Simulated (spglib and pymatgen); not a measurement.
**Li: one structure**

Li: cubic, a = 4.3337 Å, b = 4.3337 Å, c = 4.3337 Å, α = 90.00°, β = 90.00°, γ = 90.00°.

Question: Compute d for (-1 0 1) and (3 -1 3) and their interplanar angle.

Answer: d(-1 0 1) = 3.064 Å, d(3 -1 3) = 0.994 Å, angle between normals 90.0°; both lie in the zone [161].

Question: Give the spacings of the planes (-1 0 3) and (032) and the angle between them.

Answer: d(-1 0 3) = 1.370 Å, d(032) = 1.202 Å, angle between normals 58.2°; both lie in the zone [-9 2 -3].

Question: Compute d for (-2 3 -1) and (110) and their interplanar angle.

Answer: d(-2 3 -1) = 1.158 Å, d(110) = 3.064 Å, angle between normals 79.1°; both lie in the zone [1 -1 -5].

Structure: Materials Project mp-51, relaxed with DFT. Worked out with spglib and pymatgen to 0.01 Å.
